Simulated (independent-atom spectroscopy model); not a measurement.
# X-ray reflectivity of BaTiO₃ / GaAs

Model calculation of the specular X-ray reflectivity by Parratt recursion with Névot-Croce roughness and Henke factors; no beam divergence or background; θ is the grazing angle of incidence, not 2θ. Photon energy 8047.8 eV; layers from the top.

```
 layer  density (g/cm³)  thickness (nm)  roughness of its top (nm)
BaTiO₃             5.96            23.3                       0.37
  GaAs             5.32       substrate                       0.83
```

(θ (°), log₁₀ R): (0.090, -0.03), (0.130, -0.04), (0.170, -0.06), (0.210, -0.08), (0.250, -0.11), (0.290, -0.17), (0.330, -0.38), (0.370, -0.89), (0.410, -1.21), (0.450, -1.37), (0.490, -1.71), (0.530, -1.92), (0.570, -1.95), (0.610, -2.10), (0.650, -2.36), (0.690, -2.48), (0.730, -2.48), (0.770, -2.58), (0.810, -2.79), (0.850, -2.93), (0.890, -2.93), (0.930, -2.97), (0.970, -3.12), (1.010, -3.27), (1.050, -3.31), (1.090, -3.32), (1.130, -3.40), (1.170, -3.55), (1.210, -3.64), (1.250, -3.65), (1.290, -3.68), (1.330, -3.79), (1.370, -3.90), (1.410, -3.95), (1.450, -3.97), (1.490, -4.03), (1.530, -4.13), (1.570, -4.21), (1.610, -4.24), (1.650, -4.27), (1.690, -4.34), (1.730, -4.43), (1.770, -4.49), (1.810, -4.52), (1.850, -4.57), (1.890, -4.64), (1.930, -4.71), (1.970, -4.76), (2.010, -4.79), (2.050, -4.85)

The reflectivity stays below one half from 0.33° on. Away from its ends the grid shows no minima deeper than 0.02 in log₁₀ R, and log₁₀ R is -4.8 at 2.05°.
